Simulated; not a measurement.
# ThSb, relaxed from a CuPt-type start to space group Fm-3m (read at 0.02 Å)

The computed numbers are results of PBEsol, scalar-relativistic (no spin polarisation) in a plane-wave PAW code at 420 eV, Γ-centred 10×10×10 mesh, 0.05 eV Gaussian smearing; PAW files: the program's generated set soft_2.

```
CELL_PARAMETERS angstrom
2.22662 1.28554 3.63079
-2.22662 1.28554 3.63079
0.00000 -2.57108 3.63079
ATOMIC_POSITIONS crystal
Th 0.50000 0.50000 0.50000
Sb 0.00000 0.00000 0.00000
```

The start was a prototype's sites filled with these elements; the Crystallography Open Database holds the compound in this structure.

The cell has space group Fm-3m (read at 0.01 Å). In it the stress is -0.05, -0.05, -0.02, 0.00, 0.00, 0.00 GPa and the largest force component 0.000 eV/Å. Each change below starts from this cell, without further relaxation. Stress is in GPa, positive in compression, in the order xx, yy, zz, yz, xz, xy; energies are counted from the cell above and are free energies with the smearing's entropy, which match forces and stress in a metal.

Q: What happens when atom 2 (Sb) is moved by 0.12 Å along x?

A: The energy changes by 55.1 meV per cell, and the force on it along the shift is -0.920 eV/Å (−F/u = 7.67 eV/Å²). Stress: 0.36, 0.17, 0.53, -0.46, 0.00, 0.00.
| atom | Fx (eV/Å) | Fy | Fz |
| --- | --- | --- | --- |
| Th1 | 0.920 | 0.000 | 0.000 |
| Sb2 | -0.920 | 0.000 | 0.000 |
In a harmonic crystal the energy would rise by −½F·u = ½ × 7.67 × 0.12² eV = 55.2 meV, which matches.

Q: A single strain component, atoms carried along, gave the stress 0.44, 1.32, 0.81, 0.47, 0.00, 0.00. Which component, and about how large?

A: An engineering strain of -1 % in yy; the energy changes by 2.4 meV per cell.

These numbers lack spin–orbit coupling. The cell is a metal with an odd number of electrons, and spin polarisation wasn't tried.

Timing: 3 timed runs behind this (PBEsol single point; inputs of 2 atoms) needed 2.3 to 5.2 s of wall time each, on 4 threads (processor not recorded). Launch command: `dft run input.yaml --threads 4 --pin off --max-ram 4096MiB --backend cpu --events-out ev --progress --plain --runs-dir out`. The program was a development build.
